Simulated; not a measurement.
Crystals of one structure type (rock salt) and one family of elements, relaxed and computed with DFT-LDA with PAW potentials.

```csv
crystal,V (Å³/atom),B₀ by P(V) fit (GPa)
CaO,13.04,129
SrO,16.24,104
BaO,20.06,85.8
CaS,21.53,67.6
CaSe,24.27,?
MgTe,24.97,53.0
BaTe,40.46,35.3
```

Q: Fit a straight line to ln B₀ against ln V and predict the withheld value.

A: Least squares on the 6 shown rows: ln B₀ = -1.20 × ln V + (7.952), with a scatter of 7 %. For CaSe this gives 61.9. The run itself gave 57.3, so the line misses by slightly more than its scatter.

Standing as an ambient phase not checked: MgTe, rock salt. All cells were relaxed under the symmetry of their starts (and spin orders); stability against distortions was not tested throughout. Scalar-relativistic: spin–orbit coupling is off unless named, which matters more the heavier the elements.

Potentials: the later of the program's two PAW sets.
